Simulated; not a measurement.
TlCl:
```cif
data_ClTl
_chemical_formula_sum 'Tl1 Cl1'
_space_group_name_H-M_alt 'P 1'
_space_group_IT_number 1
_cell_length_a 3.93134
_cell_length_b 3.93134
_cell_length_c 3.93134
_cell_angle_alpha 90.000
_cell_angle_beta 90.000
_cell_angle_gamma 90.000
loop_
_space_group_symop_operation_xyz
  'x, y, z'
loop_
_atom_site_label
_atom_site_type_symbol
_atom_site_fract_x
_atom_site_fract_y
_atom_site_fract_z
_atom_site_occupancy
Tl1 Tl 0.00000 0.00000 0.00000 1
Cl1 Cl 0.50000 0.50000 0.50000 1
```

Relaxed with r²SCAN+D4. DFT-r²SCAN+D4 with PAW potentials gives a gap of 2.67 eV.

What gap does HSE06 give on the same cell (PAW)?

3.05 eV, 0.38 eV more. The hybrid was solved on a coarser mesh and at special points; its gap is the smallest among all of these.

```json
[
 {"k": "Γ", "v1 r²SCAN+D4": "-1.26", "c1 r²SCAN+D4": "8.06", "v1 HSE06": "[?]", "c1 HSE06": "[?]"},
 {"k": "R", "v1 r²SCAN+D4": "-1.75", "c1 r²SCAN+D4": "3.17", "v1 HSE06": "[?]", "c1 HSE06": "[?]"},
 {"k": "M", "v1 r²SCAN+D4": "-0.85", "c1 r²SCAN+D4": "5.23", "v1 HSE06": "[?]", "c1 HSE06": "[?]"},
 {"k": "X", "v1 r²SCAN+D4": "0.00", "c1 r²SCAN+D4": "2.67", "v1 HSE06": "0.00", "c1 HSE06": "3.05"}
]
```

Top valence (v1) and lowest conduction level (c1) in eV from each method's valence maximum (which need not be a listed point): supply the withheld HSE06 values.


- Γ, v1 HSE06: -1.51
- Γ, c1 HSE06: 8.71
- M, v1 HSE06: -1.07
- M, c1 HSE06: 5.77
- R, v1 HSE06: -2.04
- R, c1 HSE06: 3.62

Cost on shared cores: the r²SCAN+D4 run (SCF on a 7×7×7 mesh, then bands and DOS) about 12 core-seconds (a rough figure), the HSE06 run (SCF on 5×5×5, then a few points) roughly 60 core-seconds; the tasks are unlike.

Space group Pm-3m (CsCl type). Symmetry was held in the r²SCAN+D4 relaxation; phonons on a q-mesh show weakly imaginary modes. Spin–orbit coupling is left out wherever it is not named.

Potentials: the later of the program's two PAW sets.
